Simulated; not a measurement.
Input:

Input:
```yaml
crystal:
  lattice:
    - [0.0, 3.0105855523, 3.0105855523]
    - [3.0105855523, 0.0, 3.0105855523]
    - [3.0105855523, 3.0105855523, 0.0]
  atoms:
    - { symbol: Nd, position: [0.0, 0.0, 0.0] }
    - { symbol: Se, position: [0.5, 0.5, 0.5] }
kpoints:
  mp_grid: { grid: [12, 12, 12] }
hamiltonian:
  xc: r2scan
  pseudopotentials: { kind: paw }
magnetization: { spin_polarized: true }
scf:
  occupations: { method: gaussian, width: 0.05 }
relax:
  f_tol: 0.002
  max_steps: 60
  cell: { stress_tol: 0.008 }
output: { eigenvalues: true, populations: true }
```

Output (shortened):

```
Nd: projections on atomic orbitals take those of the free atom [Kr 4d10] 4f4 5s2 5p6 5d0 6s2, of charge +0.00 (hamiltonian.pseudopotentials.projection_atoms) …
Pseudopotential: Nd, paw, valence charge 14
Pseudopotential: Se, paw, valence charge 16
Functional definition: r2SCAN
Crystal: 2 atoms, lattice volume = 54.574 Å³
Basis set: ecut = 500 eV, 1411 PW (Γ), exchange–correlation on 128×128×128 points (64 copies of the dense FFT grid, shifted against one another)
Bands: 24, of which v1, the nominal top of the filled ones, is band 15 counted from 1 (14 counted from 0)
Symmetry: 48 space group operations
Space group: Fm-3m (ITA 225), of the structure as read, at distance tolerance 3.8e-5 Å
k-points: 72 of 1728
Starting moments: ... on 2 of 2 sites
Mixer restart at iter 1: flushing history
spin=Collinear: Kerker preconditioning applied to the charge; magnetization (m = ρ↑ − ρ↓) channel mixes plain (no charge-response kernel on spin).
Mixer restart at iter 5: flushing history
Mixer restart at iter 13: flushing history
Mixer restart at iter 14: flushing history
Mixer restart at iter 15: flushing history
SCF 1 converged in 27 iterations: F = -12827.921479 eV  dr2 = 4.81e-9
relax step   1: F+E_penalty+E_count = -12827.92147943 eV  Δ(F+E_penalty+E_count) = +0.000e0 eV  max|allowed force component| = 0.0 eV/Å  Δτ_max = 0.0000 Å  P = +2.427 GPa  Ω = 54.574 Å³  (27 SCF iters, dr2 threshold 1.00e-7 eV, accepted)
Crystal: 2 atoms, lattice volume = 58.347 Å³
Basis set: ecut = 500 eV, 1459 PW (Γ), exchange–correlation on 128×128×128 points (64 copies of the dense FFT grid, shifted against one another)
Starting moments: ... on 2 of 2 sites; this step starts from the density that it was given
spin=Collinear: Kerker preconditioning applied to the charge; magnetization (m = ρ↑ − ρ↓) channel mixes plain (no charge-response kernel on spin).
SCF 2 converged in 13 iterations: F = -12827.932136 eV  dr2 = 1.76e-7
relax step   2: F+E_penalty+E_count = -12827.93213646 eV  Δ(F+E_penalty+E_count) = -1.066e-2 eV  max|allowed force component| = 0.0 eV/Å  Δτ_max = 0.0000 Å  P = -1.177 GPa  Ω = 58.347 Å³  energy of the carried Pulay correction = -1.122e-3 eV  (13 SCF iters, …
Crystal: 2 atoms, lattice volume = 57.059 Å³
spin=Collinear: Kerker preconditioning applied to the charge; magnetization (m = ρ↑ − ρ↓) channel mixes plain (no charge-response kernel on spin).
SCF 3 converged in 12 iterations: F = -12827.937815 eV  dr2 = 1.29e-7
relax step   3: F+E_penalty+E_count = -12827.93781458 eV  Δ(F+E_penalty+E_count) = -5.678e-3 eV  max|allowed force component| = 0.0 eV/Å  Δτ_max = 0.0000 Å  P = -0.117 GPa  Ω = 57.059 Å³  energy of the carried Pulay correction = -7.474e-4 eV  (12 SCF iters, …
Crystal: 2 atoms, lattice volume = 56.921 Å³
spin=Collinear: Kerker preconditioning applied to the charge; magnetization (m = ρ↑ − ρ↓) channel mixes plain (no charge-response kernel on spin).
SCF 4 converged in 9 iterations: F = -12827.937901 eV  dr2 = 1.24e-8
relax step   4: F+E_penalty+E_count = -12827.93790145 eV  Δ(F+E_penalty+E_count) = -8.688e-5 eV  max|allowed force component| = 0.0 eV/Å  Δτ_max = 0.0000 Å  P = +0.009 GPa  Ω = 56.921 Å³  energy of the carried Pulay correction = -7.066e-4 eV  (9 SCF iters, …
Crystal: 2 atoms, lattice volume = 56.931 Å³
spin=Collinear: Kerker preconditioning applied to the charge; magnetization (m = ρ↑ − ρ↓) channel mixes plain (no charge-response kernel on spin).
SCF 5 converged in 10 iterations: F = -12827.937899 eV  dr2 = 1.90e-11
relax step   5: F+E_penalty+E_count = -12827.93789875 eV  Δ(F+E_penalty+E_count) = +2.703e-6 eV  max|allowed force component| = 0.0 eV/Å  Δτ_max = 0.0000 Å  P =  0.000 GPa  Ω = 56.931 Å³  energy of the carried Pulay correction = -7.096e-4 eV  (10 SCF iters, …
Crystal: 2 atoms, lattice volume = 56.931 Å³
spin=Collinear: Kerker preconditioning applied to the charge; magnetization (m = ρ↑ − ρ↓) channel mixes plain (no charge-response kernel on spin).
SCF 6 converged in 17 iterations: F = -12827.938706 eV  dr2 = 6.37e-14
relax step   6: F+E_penalty+E_count = -12827.93870649 eV  Δ(F+E_penalty+E_count) = -8.077e-4 eV  max|allowed force component| = 0.0 eV/Å  Δτ_max = 0.0000 Å  P = +0.013 GPa  Ω = 56.931 Å³  stress off target by 1.26e-2 GPa  SCF on the basis re-selected at this …
Crystal: 2 atoms, lattice volume = 56.944 Å³
spin=Collinear: Kerker preconditioning applied to the charge; magnetization (m = ρ↑ − ρ↓) channel mixes plain (no charge-response kernel on spin).
SCF 7 converged in 9 iterations: F = -12827.938703 eV  dr2 = 9.01e-11
relax step   7: F+E_penalty+E_count = -12827.93870300 eV  Δ(F+E_penalty+E_count) = +3.487e-6 eV  max|allowed force component| = 0.0 eV/Å  Δτ_max = 0.0000 Å  P = +0.000 GPa  Ω = 56.944 Å³  energy of the carried Pulay correction = -4.042e-6 eV  (9 SCF iters, …
Crystal: 2 atoms, lattice volume = 56.944 Å³
spin=Collinear: Kerker preconditioning applied to the charge; magnetization (m = ρ↑ − ρ↓) channel mixes plain (no charge-response kernel on spin).
SCF 8 converged in 12 iterations: F = -12827.938707 eV  dr2 = 3.38e-13
relax step   8: F+E_penalty+E_count = -12827.93870667 eV  Δ(F+E_penalty+E_count) = -3.674e-6 eV  max|allowed force component| = 0.0 eV/Å  Δτ_max = 0.0000 Å  P = +0.000 GPa  Ω = 56.944 Å³  stress off target by 3.12e-4 GPa  SCF on the basis re-selected at this …
the relaxation's final electronic state is not compared with the one that a single-point calculation of its input finds at the relaxed geometry …
SCF converged after 12 iterations
Stability not checked (another_mixer)
Magnetization: 3.7969 μB (16.8984 up, 13.1016 down)
Absolute magnetization: 3.9065 μB (∫|ρ↑−ρ↓|, with the PAW one-centre terms)
Spin contamination: 0.0154 ħ² per cell (⟨S²⟩ above its minimum at these occupations)
Per-site moments (μB) at R_I (Å): [(3.5924843767724743, 1.2595954548228512), (-0.047760168661949605, 1.2595954548228512)]
Free energy (F): -12827.938707 eV
Harris-Foulkes:  -12827.938707 eV  (|F-HF|=5.46e-12)
Internal energy: -12827.935279 eV  (E = F + TS)
E sigma→0 (E₀):  -12827.936993 eV
Entropy (-TS):   -0.003428 eV (-1.714 meV/atom)
Fermi energy:    11.768521 eV
--- Per-component energies (eV) ---
  E_band       = -382.814157
  E_kinetic    = 469.835786
  E_local      = -3204.829612  (includes V_loc(G=0)·N_el)
  E_nonlocal   = -531.073363
  E_hartree    = 1528.682045
  E_xc         = -311.989887
  E_vxc        = -370.234642  (∫ρ·V_xc dr)
  E_paw        = -7758.240939  (= ΣΔE_a)
  E_vpaw       = 177.387435  (= ΣTr[D̂ρ^β])
  E_aug_tail   = -0.000210  (compensation charges beyond the density's cutoff)
  E_vtau       = 18.736368  (kinetic-family band-sum trace: ∫τ·v_τ [+ j·A + Jᵃ·Aᵃ] dr)
  E_ewald      = -3018.695397
  E_core_change = -1.623701  (= ΣΔE_core)
  E_smearing   = -0.003428  (= −TS)
  E_closure    =  0.000000  (closes the sum)
  Σ components = -12827.938707   (vs F -12827.938707, Δ=0.00e0)
--- Forces (eV/Å), atoms counted from 1 ---
  atom   1  Nd     0.00000000     0.00000000     0.00000000
  atom   2  Se     0.00000000     0.00000000     0.00000000
  max |Σ_I F_I| component: 0.0 eV/Å
--- Stress (GPa, compression-positive) ---
        0.000312       0.000000       0.000000
        0.000000       0.000312       0.000000
        0.000000       0.000000       0.000312
  P = ⅓ Tr σ = 0.0003 GPa (0.003 kbar)
--- Band table (eV; the first three rows and the last of 144) ---
  k-point 0 ↑: bands = ["-37.4470", "-37.4470", "-37.4401", "-37.4401", "-37.4401", "-26.8202", "-7.6498", "-7.6498", "-7.6498", "-2.8743", "8.6733", "8.6733", "8.6733", "10.6857", "12.0949", "12.0949", "12.0949", "12.3948", "12.3948", "12.3948", "12.8945", …
  k-point 1 ↑: bands = ["-37.4470", "-37.4470", "-37.4401", "-37.4401", "-37.4401", "-26.8188", "-7.6880", "-7.6513", "-7.6513", "-2.8079", "8.3968", "8.5533", "8.5533", "10.6843", "11.8839", "11.9497", "11.9497", "12.5286", "12.5286", "12.5646", "13.3168", …
  k-point 2 ↑: bands = ["-37.4470", "-37.4470", "-37.4401", "-37.4401", "-37.4401", "-26.8149", "-7.7881", "-7.6552", "-7.6552", "-2.6284", "7.7680", "8.2606", "8.2606", "10.6888", "11.6973", "11.7870", "11.7870", "12.7622", "12.8006", "12.8006", "13.8887", …
  k-point 71 ↓: bands = ["-37.4596", "-37.4594", "-37.4524", "-37.4524", "-37.4523", "-24.9557", "-6.5264", "-6.5250", "-6.5250", "-2.2970", "7.3462", "7.8609", "7.8609", "13.4513", "13.4513", "15.0437", "15.1112", "15.1112", "15.6631", "16.0805", "16.1022", …
--- Relaxed structure (6 steps of the walk, 6 accepted, 2 SCFs on fresh bases) ---
  F+E_penalty+E_count = -12827.93870667 eV   max|allowed force component| = 0.0 eV/Å   (the final SCF, on the basis selected at the relaxed cell)
  cell:  # Å, volume = 56.9444 Å³
    - [0.0, 3.0535647389644875, 3.0535647389644875]
    - [3.0535647389644875, 0.0, 3.0535647389644875]
    - [3.0535647389644875, 3.0535647389644875, 0.0]
  atoms:
    - { symbol: Nd, position: [0.0, 0.0, 0.0] }
    - { symbol: Se, position: [0.5, 0.5, 0.5] }
--- Löwdin populations: 2 sites ---
  site symbol       q [e]    m [muB]
     0     Nd     13.7785     3.8725
     1     Se     16.1888    -0.0899
  spilling = 0.001088 (of n_electrons = 30.000000)
```

Cost: about 4 core-minutes (a rough figure) on shared cores.

The first step of the workflow began from a Materials Project structure, measured or hypothetical; the Crystallography Open Database files this formula in space group No. 225, but the cells were not matched. Its standing as an ambient phase is unchecked. The cell was relaxed with r²SCAN under the symmetry of its start; its stability against distortions is not shown here. The run started spin-polarised, from site moments left out of the input above, and ended ferromagnetic, the only order run, not a proven ground state. The cell computed holds one magnetic atom, so no antiferromagnetic order was within reach. The 4f shell is in the valence, and the state reached may lie above the lowest one. No Hubbard U is applied. Scalar-relativistic: spin–orbit coupling is off unless named, which matters more the heavier the elements.

Potentials: the later of the program's two PAW sets.

The program is a plane-wave DFT code.
